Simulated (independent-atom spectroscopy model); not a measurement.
# ScTlTe₂: ion backscattering

Material: ScTlTe₂, density 6.561 g/cm³ (from a DFT-relaxed cell). Calculated for a thin film: kinematic factor at the mean atomic weight, Rutherford cross section in the laboratory frame with L'Ecuyer screening, area = atoms × cross section. Energy loss, isotope splitting and nuclear resonances are left out, resolution is ideal, and atoms about as light as the ion give no peak.

Conditions: 2.3 MeV ⁴He ions, scattering angle 165°.

```csv
energy (keV),assignment,relative intensity,kinematic factor,cross section (b/sr)
1619,Sc,6.7,0.7040,0.439
2033,Te,82.9,0.8839,2.71
2130,Tl,100.0,0.9259,6.55
```

Q: How do the shares of the listed intensity compare with the atomic fractions?

A: Tl: 52.7 % of the intensity, 25.0 % of the atoms; Te: 43.7 % of the intensity, 50.0 % of the atoms; Sc: 3.5 % of the intensity, 25.0 % of the atoms. The Rutherford cross section grows roughly as Z².
